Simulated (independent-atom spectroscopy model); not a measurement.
# SrCaLaBiO₆: calculated X-ray and electron spectroscopy data

Density 6.157 g/cm³ (from a DFT-relaxed cell); formula mass 572 g/mol; mass fractions Sr 15.3 %, Ca 7.0 %, La 24.3 %, Bi 36.6 %, O 16.8 %.

**Photon attenuation.** Mixture-rule values, computed from tabulated elemental coefficients (Elam et al. 2002): photoabsorption, coherent and incoherent scattering.

```csv
hν (keV),μ/ρ (cm²/g),half-value layer (mm),photo (%),coherent (%),incoherent (%)
4.19,699.9,0.00161,99.2,0.8,0.0
10,114.7,0.00981,97.3,2.6,0.1
15,64.34,0.0175,96.8,3.1,0.1
17.48,72.14,0.0156,97.6,2.3,0.1
20,51.16,0.0220,97.1,2.7,0.2
140.5,1.225,0.919,85.6,5.5,8.9
150,1.048,1.07,84.1,5.7,10.3
164,0.8494,1.33,81.6,6.0,12.4
661.7,0.08975,12.5,22.5,4.1,73.3
```

**Photoelectron survey.** Simulated without chemical shifts from Dirac-Slater cross sections, dipole angular factors and TPP-2M paths; analyser transmission is flat. The TPP-2M gap parameter is set to 0, which shortens the paths if the solid is an insulator. Listed are full shells bound by more than 14 eV, with kinetic energy above 150 eV and area above 1 % of the strongest (a doublet is listed only if both partners pass the cuts on binding and kinetic energy, and then whole if its stronger partner passes 1 %); Auger lines and the 2s levels of N, O and F are left out, and shallow levels are bands in real solids.

Conditions: photon energy 1486.7 eV, 45° between source and analyser.

```
binding energy (eV)  assignment  relative intensity
               16.8    La 5p3/2                 2.8
               19.3    La 5p1/2                 1.4
               20.1    Sr 4p3/2                 3.1
               21.6    Sr 4p1/2                 1.6
               23.8    Bi 5d5/2                11.4
               25.4       Ca 3p                 3.3
               26.9    Bi 5d3/2                 8.1
               34.3       La 5s                 1.4
               38.9       Sr 4s                 1.7
               44.3       Ca 3s                 2.0
               92.6    Bi 5p3/2                 8.6
              102.5    La 4d5/2                23.6
              105.3    La 4d3/2                16.3
              119.0    Bi 5p1/2                 3.2
              134.2    Sr 3d5/2                18.5
              136.0    Sr 3d3/2                12.7
              157.0    Bi 4f7/2                86.3
              159.3       Bi 5s                 3.1
              162.3    Bi 4f5/2                67.6
              196.0    La 4p3/2                16.0
              205.8    La 4p1/2                 7.7
              270.0    Sr 3p3/2                23.5
              274.7       La 4s                 6.0
              280.3    Sr 3p1/2                12.1
              346.2    Ca 2p3/2                17.5
              349.7    Ca 2p1/2                 9.0
              358.7       Sr 3s                 9.0
              438.4       Ca 2s                11.8
              440.1    Bi 4d5/2                69.2
              464.0    Bi 4d3/2                47.2
              532.0        O 1s                73.3
              678.8    Bi 4p3/2                27.5
              805.2    Bi 4p1/2                 7.8
              836.0    La 3d5/2               100.0
              853.0    La 3d3/2                68.2
              939.0       Bi 4s                 5.9
             1128.0    La 3p3/2                29.1
             1209.0    La 3p1/2                11.4
```
